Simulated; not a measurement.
A starting guess for Pb:

```xyz
1
Lattice="0.0000 2.4750 2.4750 2.4750 0.0000 2.4750 2.4750 2.4750 0.0000" Properties=species:S:1:pos:R:3 pbc="T T T"
Pb     0.0000     0.0000     0.0000
```

Q: What pressure does r²SCAN (plane waves, PAW) find here?

A: 1.1 GPa.

Q: Cell and atoms are relaxed under the start's symmetry. What changes?

A: The volume grows by 2.4 % and the energy changes by -2 meV/atom; space group Fm-3m. Structure at the end of this first relaxation, on an 11×11×11 k-mesh:
```xyz
1
Lattice="0.0000 2.4943 2.4943 2.4943 0.0000 2.4943 2.4943 2.4943 0.0000" Properties=species:S:1:pos:R:3 pbc="T T T"
Pb     0.0000     0.0000     0.0000
```

The cell was relaxed with r²SCAN under the symmetry of its start. Scalar-relativistic: spin–orbit coupling is off unless named, which matters more the heavier the elements.

Potentials: the earlier of the program's two PAW sets. The files were generated under PBE; for other functionals the program regenerates the frozen cores, and for LDA and PBEsol the local potential too.
